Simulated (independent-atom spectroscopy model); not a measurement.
## Photoelectron survey of MoS₂

Material: MoS₂, density 5.06 g/cm³ (nominal value). Simulated without chemical shifts from Dirac-Slater cross sections, dipole angular factors and TPP-2M paths; analyser transmission is flat. The TPP-2M gap parameter is 1.2 eV. At this photon energy non-dipole terms are ignored and TPP-2M is extrapolated. Listed are full shells bound by more than 14 eV, with kinetic energy above 150 eV and area above 1 % of the strongest (a doublet is listed only if both partners pass the cuts on binding and kinetic energy, and then whole if its stronger partner passes 1 %); Auger lines and the 2s levels of N, O and F are left out, and shallow levels are bands in real solids.

Input settings:

```yaml
task: "xps"
elements: ["Mo", "S"]
counts: [1, 2]
density: 5.06   # g/cm^3
photon_energy: 5414.7   # eV
source_analyser_angle: 90   # deg
valence_electrons: 18
tpp_gap_parameter: 1.2   # eV
```

Conditions: photon energy 5414.7 eV, 90° between source and analyser.

| binding energy (eV) | assignment | relative intensity |
| --- | --- | --- |
| 35.5 | Mo 4p3/2 | 2.9 |
| 37.6 | Mo 4p1/2 | 1.6 |
| 63.2 | Mo 4s | 3.0 |
| 162.5 | S 2p3/2 | 1.7 |
| 163.6 | S 2p1/2 | 0.89 |
| 227.9 | Mo 3d5/2 | 4.2 |
| 230.9 | S 2s | 10.1 |
| 231.1 | Mo 3d3/2 | 3.0 |
| 394.0 | Mo 3p3/2 | 19.5 |
| 411.6 | Mo 3p1/2 | 10.7 |
| 506.3 | Mo 3s | 16.0 |
| 2472.0 | S 1s | 100.0 |
| 2520.0 | Mo 2p3/2 | 90.1 |
| 2625.0 | Mo 2p1/2 | 48.0 |
| 2866.0 | Mo 2s | 49.3 |

Q: How do the shares of the listed intensity compare with the atomic fractions?

A: Mo: 68.8 % of the intensity, 33.3 % of the atoms; S: 31.2 % of the intensity, 66.7 % of the atoms. Subshell cross sections and mean free paths differ from peak to peak.
